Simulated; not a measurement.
According to plane-wave PAW PBEsol, ScPd3N in the anti-perovskite structure (Pm-3m) relaxes to a = 4.144 Å. Sc has 12 nearest neighbours from 2.93 Å (cuboctahedral); N has 6 nearest neighbours from 2.07 Å (octahedral). Its formation energy from the elements is -0.27 eV/atom, with no fitted shifts.

Electronic character: metallic (no gap). Gap from PBEsol with spin–orbit coupling: none (metallic).

The bulk modulus is 182 GPa. The relaxed-ion elastic constants in GPa are C11 = 298, C12 = 124, C44 = 14.1. The elastic constants imply a Debye temperature near 267 K. The highest mode at Γ lies at 403 cm⁻¹.

The start of the workflow was typed in or built on a structure type; neither database checked (COD, Materials Project) lists it. Its standing as an ambient phase is unchecked. The cell was relaxed with PBEsol under the symmetry of its start; phonons show weakly imaginary modes. The run is not spin-polarised. As this level gives no gap, shear constants depend on the k-mesh and smearing (Fermi–Dirac, 0.1 eV here). As this level gives no gap, phonon frequencies hold no LO–TO term and depend on the k-mesh and smearing (Fermi–Dirac, 0.1 eV here). The references are the lowest solids computed at this level, not always the standard phases (solids in place of the gases). Scalar-relativistic: spin–orbit coupling is off unless named, which matters more the heavier the elements.

Potentials: the earlier of the program's two PAW sets. The files were generated under PBE; for other functionals the program regenerates the frozen cores, and for LDA and PBEsol the local potential too.
